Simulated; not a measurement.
Input:

Input:
```yaml
crystal:
  lattice:
    - [5.7694384524, 0.0, 0.0]
    - [0.0, 3.7105017348, 0.0]
    - [0.0, 0.0, 6.1367674794]
  atoms:
    - { symbol: Ge, position: [0.8128693939, 0.75, 0.5870439382] }
    - { symbol: Ge, position: [0.1871306061, 0.25, 0.4129560618] }
    - { symbol: Ge, position: [0.6871306061, 0.25, 0.0870439382] }
    - { symbol: Ge, position: [0.3128693939, 0.75, 0.9129560618] }
    - { symbol: Pt, position: [0.0031232696, 0.75, 0.1936267606] }
    - { symbol: Pt, position: [0.9968767304, 0.25, 0.8063732394] }
    - { symbol: Pt, position: [0.4968767304, 0.25, 0.6936267606] }
    - { symbol: Pt, position: [0.5031232696, 0.75, 0.3063732394] }
kpoints:
  mp_grid: { grid: [7, 11, 7] }
hamiltonian:
  xc: r2scan
  pseudopotentials: { kind: paw }
scf:
  occupations: { method: gaussian, width: 0.05 }
relax:
  f_tol: 0.01
  max_steps: 60
  cell: { stress_tol: 0.015 }
output: { eigenvalues: true }
```

Output (shortened):

```
Pseudopotential: Ge, paw, valence charge 14
Pseudopotential: Pt, paw, valence charge 18
Functional definition: r2SCAN
Crystal: 8 atoms, lattice volume = 131.373 Å³
Basis set: ecut = 500 eV, 3367 PW (Γ), exchange–correlation on 180×120×180 points (64 copies of the dense FFT grid, shifted against one another)
Bands: 77, of which v1, the nominal top of the filled ones, is band 64 counted from 1 (63 counted from 0)
Symmetry: 8 space group operations
Space group: Pnma (ITA 62), of the structure as read, at distance tolerance 5.1e-5 Å
k-points: 96 of 539
SCF 1 converged in 8 iterations: F = -67362.540191 eV  dr2 = 3.26e-8
relax step   1: F+E_penalty+E_count = -67362.54019136 eV  Δ(F+E_penalty+E_count) = +0.000e0 eV  max|allowed force component| = 1.160e-2 eV/Å  Δτ_max = 0.0000 Å  P = -0.063 GPa  Ω = 131.373 Å³  (8 SCF iters, dr2 threshold 1.00e-7 eV, accepted)
Crystal: 8 atoms, lattice volume = 131.134 Å³
Basis set: ecut = 500 eV, 3355 PW (Γ), exchange–correlation on 180×120×180 points (64 copies of the dense FFT grid, shifted against one another)
SCF 2 converged in 6 iterations: F = -67362.541047 eV  dr2 = 5.08e-7
relax step   2: F+E_penalty+E_count = -67362.54104726 eV  Δ(F+E_penalty+E_count) = -8.559e-4 eV  max|allowed force component| = 3.662e-2 eV/Å  Δτ_max = 0.0078 Å  P = +0.123 GPa  Ω = 131.134 Å³  energy of the carried Pulay correction = +1.069e-4 eV  (6 SCF …
Crystal: 8 atoms, lattice volume = 131.304 Å³
SCF 3 converged in 6 iterations: F = -67362.541527 eV  dr2 = 3.51e-8
relax step   3: F+E_penalty+E_count = -67362.54152684 eV  Δ(F+E_penalty+E_count) = -4.796e-4 eV  max|allowed force component| = 4.597e-3 eV/Å  Δτ_max = 0.0038 Å  P = -0.047 GPa  Ω = 131.304 Å³  energy of the carried Pulay correction = +3.090e-5 eV  (6 SCF …
Crystal: 8 atoms, lattice volume = 131.258 Å³
SCF 4 converged in 5 iterations: F = -67362.541561 eV  dr2 = 2.99e-9
relax step   4: F+E_penalty+E_count = -67362.54156146 eV  Δ(F+E_penalty+E_count) = -3.463e-5 eV  max|allowed force component| = 2.207e-3 eV/Å  Δτ_max = 0.0005 Å  P = +0.009 GPa  Ω = 131.258 Å³  energy of the carried Pulay correction = +5.169e-5 eV  (5 SCF …
Crystal: 8 atoms, lattice volume = 131.263 Å³
SCF 5 converged in 6 iterations: F = -67362.541560 eV  dr2 = 4.51e-10
relax step   5: F+E_penalty+E_count = -67362.54155973 eV  Δ(F+E_penalty+E_count) = +1.733e-6 eV  max|allowed force component| = 1.784e-3 eV/Å  Δτ_max = 0.0006 Å  P = -0.014 GPa  Ω = 131.263 Å³  energy of the carried Pulay correction = +4.943e-5 eV  (6 SCF …
Crystal: 8 atoms, lattice volume = 131.259 Å³
SCF 6 converged in 6 iterations: F = -67362.541564 eV  dr2 = 3.74e-10
relax step   6: F+E_penalty+E_count = -67362.54156408 eV  Δ(F+E_penalty+E_count) = -4.348e-6 eV  max|allowed force component| = 4.132e-4 eV/Å  Δτ_max = 0.0003 Å  P = +0.000 GPa  Ω = 131.259 Å³  energy of the carried Pulay correction = +5.096e-5 eV  (6 SCF …
Crystal: 8 atoms, lattice volume = 131.259 Å³
SCF 7 converged in 6 iterations: F = -67362.541498 eV  dr2 = 3.02e-12
relax step   7: F+E_penalty+E_count = -67362.54149809 eV  Δ(F+E_penalty+E_count) = +6.599e-5 eV  max|allowed force component| = 4.001e-4 eV/Å  Δτ_max = 0.0000 Å  P = +0.000 GPa  Ω = 131.259 Å³  stress off target by 9.93e-4 GPa  SCF on the basis re-selected at …
SCF converged after 6 iterations
Stability not checked: this state was not tested for a lower state beside it, because too few of the mixer's solves of this state at the end of the SCF gave a …
Free energy (F): -67362.541498 eV
Harris-Foulkes:  -67362.541498 eV  (|F-HF|=1.46e-11)
Internal energy: -67362.538431 eV  (E = F + TS)
E sigma→0 (E₀):  -67362.539964 eV
Entropy (-TS):   -0.003067 eV (-0.383 meV/atom)
Fermi energy:    17.507254 eV
--- Per-component energies (eV) ---
  E_band       = -1216.528015
  E_kinetic    = 3002.499581
  E_local      = -15180.923084  (includes V_loc(G=0)·N_el)
  E_nonlocal   = 2486.443182
  E_hartree    = 6249.255585
  E_xc         = -1281.192607
  E_vxc        = -1630.176005  (∫ρ·V_xc dr)
  E_paw        = -46057.965117  (= ΣΔE_a)
  E_vpaw       = -2495.987632  (= ΣTr[D̂ρ^β])
  E_aug_tail   = 0.000668  (compensation charges beyond the density's cutoff)
  E_vtau       = 103.104202  (kinetic-family band-sum trace: ∫τ·v_τ [+ j·A + Jᵃ·Aᵃ] dr)
  E_ewald      = -16575.387599
  E_core_change = -5.269041  (= ΣΔE_core)
  E_smearing   = -0.003067  (= −TS)
  E_closure    = 0.000000  (closes the sum)
  Σ components = -67362.541498   (vs F -67362.541498, Δ=0.00e0)
--- Forces (eV/Å), atoms counted from 1 ---
  atom   1  Ge     0.00021598     0.00000000     0.00002148
  atom   2  Ge    -0.00021598     0.00000000    -0.00002148
  atom   3  Ge    -0.00021598     0.00000000     0.00002148
  atom   4  Ge     0.00021598     0.00000000    -0.00002148
  atom   5  Pt     0.00040007     0.00000000    -0.00001593
  atom   6  Pt    -0.00040007     0.00000000     0.00001593
  atom   7  Pt    -0.00040007     0.00000000    -0.00001593
  atom   8  Pt     0.00040007     0.00000000     0.00001593
  max |Σ_I F_I| component: 3.47e-18 eV/Å
--- Stress (GPa, compression-positive) ---
        0.000500       0.000000       0.000000
        0.000000       0.000493       0.000000
        0.000000       0.000000      -0.000993
  P = ⅓ Tr σ = 0.0000 GPa (0.000 kbar)
--- Band table (eV; the first three rows and the last of 96) ---
  k-point 0: bands = ["-83.7901", "-83.7863", "-83.7854", "-83.7816", "-37.5208", "-37.5114", "-37.4969", "-37.4659", "-37.4394", "-37.4271", "-37.4202", "-37.4150", "-37.3905", "-37.3784", "-37.3652", "-37.3626", "-8.4453", "-8.4381", "-8.4371", "-8.4333", …
  k-point 1: bands = ["-83.7900", "-83.7869", "-83.7848", "-83.7817", "-37.5204", "-37.5122", "-37.4952", "-37.4680", "-37.4378", "-37.4266", "-37.4210", "-37.4158", "-37.3897", "-37.3789", "-37.3651", "-37.3628", "-8.4448", "-8.4377", "-8.4374", "-8.4334", …
  k-point 2: bands = ["-83.7897", "-83.7877", "-83.7840", "-83.7820", "-37.5193", "-37.5139", "-37.4910", "-37.4729", "-37.4343", "-37.4252", "-37.4231", "-37.4179", "-37.3877", "-37.3803", "-37.3649", "-37.3632", "-8.4434", "-8.4382", "-8.4367", "-8.4337", …
  k-point 95: bands = ["-83.7864", "-83.7863", "-83.7852", "-83.7851", "-37.4950", "-37.4942", "-37.4864", "-37.4854", "-37.4329", "-37.4327", "-37.4154", "-37.4148", "-37.3939", "-37.3937", "-37.3880", "-37.3879", "-8.4348", "-8.4346", "-8.4301", "-8.4299", …
--- Relaxed structure (6 steps of the walk, 6 accepted, 1 SCFs on fresh bases) ---
  F+E_penalty+E_count = -67362.54149809 eV   max|allowed force component| = 4.001e-4 eV/Å   (the final SCF, on the basis selected at the relaxed cell)
  cell:  # Å, volume = 131.2591 Å³
    - [5.774687849434031, 0.0, 0.0]
    - [0.0, 3.7200784655241677, 0.0]
    - [0.0, 0.0, 6.110108925487975]
  atoms:
    - { symbol: Ge, position: [0.8134189784614958, 0.75, 0.5875426182562508] }
    - { symbol: Ge, position: [0.186581021538504, 0.25, 0.41245738174374924] }
    - { symbol: Ge, position: [0.686581021538504, 0.25, 0.08754261825625077] }
    - { symbol: Ge, position: [0.313418978461496, 0.75, 0.912457381743749] }
    - { symbol: Pt, position: [0.002730183759546098, 0.75, 0.19324061549574525] }
    - { symbol: Pt, position: [0.9972698162404536, 0.25, 0.8067593845042547] }
    - { symbol: Pt, position: [0.4972698162404541, 0.25, 0.6932406154957453] }
    - { symbol: Pt, position: [0.5027301837595459, 0.75, 0.3067593845042547] }
```

Cost: around 15 core-minutes (rough) on shared cores.

The cell was relaxed with r²SCAN under the symmetry of its start. The run is not spin-polarised. Spin–orbit coupling is left out wherever it is not named.

Potentials: the later of the program's two PAW sets.

The program is a plane-wave DFT code.
